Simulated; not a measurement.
Mo:
```yaml
crystal:
  lattice:
    - [3.10614, 0.00000, 0.00000]
    - [-1.55307, 2.69000, 0.00000]
    - [0.00000, 0.00000, 30.00000]
  atoms:
    - { symbol: Mo, position: [0.33333, 0.66667, 0.47316] }
    - { symbol: Mo, position: [0.66667, 0.33333, 0.52684] }
```
The layer is periodic in x and y and isolated along z.

Relaxed with PBE.

All from plane-wave PAW PBE, unless another level is named. Give the electronic character.

metallic.

And the work function?

3.96 eV.

And the gap with spin–orbit coupling?

none.

Space group P-3m1 (buckled honeycomb). The layer was typed in or built on a layer type; whether it exists free-standing was not checked. The cell was relaxed with PBE under the symmetry of its start; its stability against distortions is not shown here. The workflow began spin-polarised and lost its moments. Scalar-relativistic: spin–orbit coupling is off unless named, which matters more the heavier the elements.

Potentials: the later of the program's two PAW sets.
